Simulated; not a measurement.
Relaxation of KAl2

Level of theory: DFT PBEsol, scalar-relativistic, plane waves, PAW. Run with 420 eV cutoff, 8×8×8 k-mesh, Gaussian smearing of 0.10 eV, no spin polarisation.

What was changed in Al2Cu: Cu → K on all its sites, cell and atoms relaxed.

Command:

```bash
dft run input.yaml --threads 1 --pin off --max-ram 2560MiB --backend cpu --events-out ev --progress --plain --runs-dir out
```

Input:

```yaml
crystal:
  lattice:
    - [-3.9042511322, 3.9042511322, 2.7942033144]
    - [3.9042511322, -3.9042511322, 2.7942033144]
    - [3.9042511322, 3.9042511322, -2.7942033144]
  atoms:
    - { symbol: Al, position: [0.8835380379, 0.6164619621, 0.5] }
    - { symbol: Al, position: [0.6164619621, 0.1164619621, 0.7329239242] }
    - { symbol: Al, position: [0.3835380379, 0.8835380379, 0.2670760758] }
    - { symbol: Al, position: [0.1164619621, 0.3835380379, 0.5] }
    - { symbol: K, position: [0.25, 0.25, 0.0] }
    - { symbol: K, position: [0.75, 0.75, 0.0] }
basis:
  ecutwfc: 420
kpoints:
  mp_grid: { grid: [8, 8, 8] }
hamiltonian:
  xc: pbesol
scf:
  occupations: { method: gaussian, width: 0.1 }
output:
  forces: true
  stress: true
  eigenvalues: true
relax:
  adjacent_minimum: "off"
  f_tol: 0.01
  max_steps: 60
  cell: { stress_tol: 0.1 }
```

F is the free energy. Steps run on the plane waves of an earlier cell, but the last one, and at times one on the way, on a freshly chosen basis, so a repeated geometry can differ a little in energy.

Steps:

```csv
step,F − F(1) (eV),largest force component (eV/Å),V (Å³/atom),P (GPa)
1,0.0000,0.049,28.395,0.23
2,-0.0041,0.015,28.521,0.11
3,-0.0063,0.012,28.726,-0.02
4,-0.0064,0.005,28.738,-0.01
5,-0.0068,0.005,28.738,-0.01
```

Relaxed structure:

```yaml
crystal:
  lattice:
    - [-3.88781, 3.88781, 2.85192]
    - [3.88781, -3.88781, 2.85192]
    - [3.88781, 3.88781, -2.85192]
  atoms:
    - { symbol: Al, position: [0.88250, 0.61750, 0.50000] }
    - { symbol: Al, position: [0.61750, 0.11750, 0.73500] }
    - { symbol: Al, position: [0.38250, 0.88250, 0.26500] }
    - { symbol: Al, position: [0.11750, 0.38250, 0.50000] }
    - { symbol: K, position: [0.25000, 0.25000, 0.00000] }
    - { symbol: K, position: [0.75000, 0.75000, 0.00000] }
```

Symmetry: I4/mcm, No. 140, tetragonal system. The conventional cell has a = 7.776 Å, b = 7.776 Å, c = 5.704 Å, α = 90.00°, β = 90.00°, γ = 90.00°. Around Al (site symmetry m2m) lie 1 Al at 2.58 Å. K (site symmetry 422) has 2 K at 2.85 Å as nearest neighbours.

The run converged. It took 52 s on 1 thread of Arm Neoverse V1, on a shared host, peak memory 0.5 GiB.